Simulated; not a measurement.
## RaTe in the zincblende structure

The computed numbers are results of PBEsol, scalar-relativistic (no spin polarisation) in a plane-wave PAW code at 600 eV, 8×8×8 k-mesh, Gaussian smearing of 0.05 eV. The datasets are the program's generated set soft_2.

```xyz
2
Lattice="0.0000 3.9576 3.9576 3.9576 0.0000 3.9576 3.9576 3.9576 0.0000" Properties=species:S:1:pos:R:3 pbc="T T T"
Ra    0.0000    0.0000    0.0000
Te    1.9788    1.9788    1.9788
```

This is a trial structure: the heavier alkaline earths' oxides and chalcogenides take the rock-salt structure.

The cell has space group F-43m (read at 0.01 Å). In it the stress is 0.00, 0.00, 0.00, 0.00, 0.00, 0.00 GPa and the largest force component 0.000 eV/Å. Each change below starts from this cell, without further relaxation. Stress is in GPa, positive in compression, in the order xx, yy, zz, yz, xz, xy; energies are counted from the cell above.

Question: What happens when atom 2 (Te) is moved by 0.20 Å along x?

Answer: The energy changes by 58.2 meV per cell, and the force on it along the shift is -0.580 eV/Å (−F/u = 2.90 eV/Å²). Stress: 0.02, 0.30, 0.30, -1.34, 0.00, 0.00. The gap on the mesh goes from 2.03 eV to 2.01 eV.
| atom | Fx (eV/Å) | Fy | Fz |
| --- | --- | --- | --- |
| Ra1 | 0.581 | 0.000 | 0.000 |
| Te2 | -0.580 | 0.000 | 0.000 |
In a harmonic crystal the energy would rise by −½F·u = ½ × 2.90 × 0.20² eV = 58.0 meV, which matches.

Question: What stress follows from an engineering strain of 1 % in xx, atoms carried along?

Answer: -0.20, -0.18, -0.18, 0.00, 0.00, 0.00 GPa; the energy changes by 0.8 meV per cell. The gap on the mesh goes from 2.03 eV to 2.02 eV.
The change of the stress over the strain gives a clamped-atom stiffness of about 19.5 GPa for this component, a secant value that lies under the elastic constant in tension and over it in compression, by several per cent for each per cent of strain.

Semilocal functionals underestimate band gaps, commonly by a third or more. No spin–orbit coupling, a notable omission for heavy elements.

Timing: 3 timed runs behind this (PBEsol single point; inputs of 2 atoms) needed 8.6 to 17 s of wall time each, on 4 threads (processor not recorded). The program was a development build.
